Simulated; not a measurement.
Starting cell, TaAs (NbAs type, space group I4_1md):

```xyz
4
Lattice="-1.7315 1.7315 5.8665 1.7315 -1.7315 5.8665 1.7315 1.7315 -5.8665" Properties=species:S:1:pos:R:3 pbc="T T T"
Ta     0.0000     0.0000    11.7227
Ta     0.0000     1.7315     2.9229
As     0.0000     0.0000     4.8913
As     1.7315     0.0000     1.9580
```

Scan: atom 2 (Ta, nearest neighbour As at 2.622 Å; its periodic images, 3.46 Å or more away, move with it) is displaced along Cartesian z, direction (0.000, 0.000, 1.000) in Cartesian axes, by s. The other atoms stay.

All values below come from PBE (plane waves to 420 eV, PAW, scalar-relativistic). k mesh 15×15×15 (Γ-centred), Fermi-Dirac smearing 0.05 eV. Energies are smeared free energies. Compression counts positive. With partly filled bands, energies and forces of such displacements shift with the k mesh and the smearing. At this level the bands of TaAs touch or barely overlap. Spin-orbit coupling is left out, though Ta is heavy. TaAs is run without spin polarisation. TaAs was relaxed with its symmetry unable to fall. The zero of ΔE is the undisplaced structure.

**Question.** Estimate the ΔE (meV/cell) and P (GPa) for s (Å) = -0.156, -0.104, -0.052, 0.104, 0.156.

**Answer.** 
```csv
s (Å),ΔE (meV/cell),P (GPa)
-0.156,165,0.9
-0.104,75,0.4
-0.052,19,0.1
0.104,83,0.6
0.156,189,1.4
```

(A displaced cell: forces are minus the slopes of the energy, force constants its curvatures, and phonons follow from these.)
